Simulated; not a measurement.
BaC$_{2}$S$_{2}$N$_{2}$:
```
BaC2S2N2
1.0
    5.35821     3.42843     0.00000
   -5.35821     3.42843     0.00000
   -0.32506     0.00000     8.70874
Ba C S N
2 4 4 4
Cartesian
 -0.24379   6.14052   6.53156
 -0.08126   0.71634   2.17719
 -1.41454   4.44134   3.40983
  1.08948   2.41552   5.29892
  1.25201   4.44134   0.94454
 -1.57707   2.41552   7.76420
  1.91947   3.67856   5.91681
 -2.24453   3.17829   2.79194
 -2.40705   3.67856   7.14631
  2.08200   3.17829   1.56244
 -0.81898   5.37164   3.84783
  0.49392   1.48521   4.86091
  0.65645   5.37164   0.50654
 -0.98151   1.48521   8.20221
```

Relaxed with PBE. Special points in fractions of this cell's reciprocal vectors: Γ (0.000, 0.000, 0.000); C (0.352, 0.352, 0.000); C2 (-0.352, 0.648, 0.000); Y2 (-0.500, 0.500, 0.000); M2 (-0.500, 0.500, 0.500); D (-0.348, 0.652, 0.500); D2 (0.348, 0.348, 0.500); A (0.000, 0.000, 0.500); L2 (0.000, 0.500, 0.500); V2 (0.000, 0.500, 0.000).

### Question
List the band energies nearest the valence-band maximum at these points for PBE in a plane-wave PAW code.

### Answer
In eV from the valence-band maximum; about four levels below and three above (degenerate sets whole), none deeper than 8.9 eV; points with the same levels are listed once.

```tsv
k	below	above
Γ	-0.28 -0.24 -0.20 -0.06	4.37 4.53 4.65
C	-0.50 -0.23 -0.20 -0.08	3.97 4.29 4.45
Y2	-0.31 -0.30 -0.14 -0.01	4.06 4.12 4.17
M2	-0.28 -0.28 -0.06 -0.06	3.97 3.97 4.57 4.57
D	-0.33 -0.33 -0.13 -0.13	4.04 4.04 4.59 4.59
A	-0.24 -0.24 -0.16 -0.16	4.55 4.55 4.79 4.79
L2	-0.36 -0.31 -0.25 -0.12	3.99 4.32 4.66
V2	-0.49 -0.26 -0.19 -0.12	4.01 4.37 4.67
```

Space group C2/c. The first step of the workflow began from a Materials Project structure, measured or hypothetical; the Crystallography Open Database files this formula in space group No. 15, but the cells were not matched. Its standing as an ambient phase is unchecked. The cell was relaxed with PBE under the symmetry of its start; its stability against distortions is not shown here. Scalar-relativistic: spin–orbit coupling is off unless named, which matters more the heavier the elements.

Potentials: the later of the program's two PAW sets.
